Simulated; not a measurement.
**Phonons of PaTe, relaxed from a PbO-type start to space group P4/mmm (read at 0.02 Å)**

Level of theory: DFT, PBEsol, scalar-relativistic, collinear spin; plane waves to 420 eV with PAW datasets, Gaussian smearing of 0.15 eV. The datasets are the program's generated set soft_2.

```
CELL_PARAMETERS angstrom
5.93931 0.00000 0.00000
0.00000 5.93931 0.00000
0.00000 0.00000 3.51467
ATOMIC_POSITIONS crystal
Pa 0.50000 0.00000 0.00000
Pa 0.00000 0.50000 0.00000
Te 0.00000 0.00000 0.00000
Te 0.50000 0.50000 0.00000
```

This is a trial structure: such lanthanide and actinide compounds mostly take the rock-salt structure.

Moments typed, the run going on from the state of an earlier one (μB, in the order of the atoms): 0.05, 0.05, 0.0, 0.0.

The moments died out.

Force constants come from finite displacements in a 2×2×2 supercell (the unit cell's 6×6×10 k-mesh, folded to it); the long-range dipole term is not included. Points in reciprocal vectors of this cell: Γ = (0.000, 0.000, 0.000), X = (0.500, 0.500, 0.000), M = (1.000, 0.000, 0.000), Z = (0.000, 0.000, 0.500), R = (0.500, 0.500, 0.500), A = (1.000, 0.000, 0.500).

Frequencies at the named points (cm⁻¹, imaginary ones negative):
```tsv
point	ω (cm⁻¹)
Γ	-51 -39 -37 0 0 0 32 32 182 182 184 184
X	-50 -50 -40 -40 105 105 109 109 156 156 161 161
M	-51 -39 -37 0 0 0 32 32 182 182 184 184
Z	-46 -46 33 38 38 63 110 116 176 176 180 180
R	58 58 100 100 111 111 113 113 146 146 155 155
A	-46 -46 33 38 38 63 110 116 176 176 180 180
```

**Question.** Is the structure dynamically stable along this path, and where does the spectrum end?

**Answer.** No: a branch is imaginary, down to 51i cm⁻¹ at Γ. The highest frequency is 184 cm⁻¹, at Γ. Points that don't fit the supercell are interpolated.

The crystal is a metal or nearly so; low and unstable modes depend on mesh and smearing.

It ran for 20 min on 4 threads of Arm Neoverse V1 (shared host), peak memory 6.2 GiB.

These numbers lack spin–orbit coupling.
